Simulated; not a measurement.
Here is the system:

ScIn:
```
CELL_PARAMETERS angstrom
      3.18877     0.00000     0.00000
      0.00000     3.18877     0.00000
      0.00000     0.00000     8.76593
ATOMIC_POSITIONS crystal
  Sc 0.00000 0.00000 0.00000
  In 0.50000 0.50000 0.25000
  Sc 0.00000 0.00000 0.50000
  In 0.50000 0.50000 0.75000
```
The run is spin-polarised.

This is the r²SCAN-relaxed structure.

All from DFT-r²SCAN with PAW potentials, unless another level is named. Predict the magnetic order.

antiferromagnetic.

Space group P4/mmm (L1₀ or tetragonal B2). The first step of the workflow began from a Materials Project structure, measured or hypothetical; the Crystallography Open Database copy checked does not list it. With Sc and In taken as one species the cell is close to the higher symmetry Fm-3m, so it may be an ordered model of a mixed-site phase. Whether it is the stable phase at ambient conditions was not checked. Symmetry was held in the r²SCAN relaxation, as lowered by the spin order; its stability against distortions is not shown here. Magnetic state: antiferromagnetic, chosen from 4 collinear starts compared on coarse meshes (ties went to the first, and starts can fall back to one state), not a proven ground state. Other orbital occupations within this spin state were not tried.

Potentials: the later of the program's two PAW sets.
